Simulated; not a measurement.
C (atom) over the lowest of the grid places tried on the rigid (111) face of LaIr₂, space group Fd-3m (No. 227) (last atom):

```yaml
crystal:
  lattice:
    - [5.47215, 0.00000, 0.00000]
    - [-2.73607, 4.73902, 0.00000]
    - [0.00000, 0.00000, 24.58499]
  atoms:
    - { symbol: La, position: [0.33333, 0.66667, 0.34574] }
    - { symbol: Ir, position: [0.66667, 0.33333, 0.36846] }
    - { symbol: La, position: [0.00000, 0.00000, 0.39117] }
    - { symbol: Ir, position: [0.50008, 0.49992, 0.45768] }
    - { symbol: Ir, position: [0.50008, 0.00016, 0.45768] }
    - { symbol: Ir, position: [0.99984, 0.49992, 0.45768] }
    - { symbol: La, position: [0.00000, 0.00000, 0.52457] }
    - { symbol: Ir, position: [0.33333, 0.66667, 0.54659] }
    - { symbol: La, position: [0.66667, 0.33333, 0.56980] }
    - { symbol: C, position: [0.16667, 0.58333, 0.61141] }
```

Level of theory: DFT PBE, scalar-relativistic, plane waves, PAW. Cutoff 420 eV; k points 6×6×1 on the computed 10-atom cell (Γ-centred); Gaussian smearing, width 0.10 eV; no spin polarisation. The cell repeats along c with a dipole correction in the vacuum.

```csv
height over the highest slab atom (Å),E − E_min (eV),F_z (eV/Å)
0.47,8.998,44.77
0.72,1.915,15.34
1.02,0.000,0.01
1.32,?,?
1.72,2.851,-4.77
2.22,4.860,-3.22
3.02,6.699,-1.55
4.02,7.722,-0.58
```

(1) Fill in the missing row.

The slab stays rigid and the adatom is held in the plane, where a sideways force can remain, so the lowest energy shown is no adsorption minimum.

The grid of places doesn't hold the threefold sites of this hexagonal cell, which may bind more strongly.

Without spin polarisation the far tail lies too high for an open-shell atom.

Spin-orbit coupling is left out, which matters for the bands of heavy elements. Some atoms are far too close here, so the PAW spheres overlap strongly and the numbers are rough.

## Answers

(1) At 1.32 Å: 0.859 eV and -4.61 eV/Å.

Wall times, where recorded: PBE cell relaxation (6 atoms), 17 s; PBE single point (7 runs, 10 atoms), 21 to 60 s each; PBE relaxation (10 atoms), 2.7 min. They ran on 4 threads of Arm Neoverse V1. Launch command: `dft run input.yaml --threads 4 --pin off --max-ram 10240MiB --backend cpu --events-out ev --progress --plain --runs-dir out`. Each time covers all that its run computed. The hosts were shared with other jobs. The program was a development build.
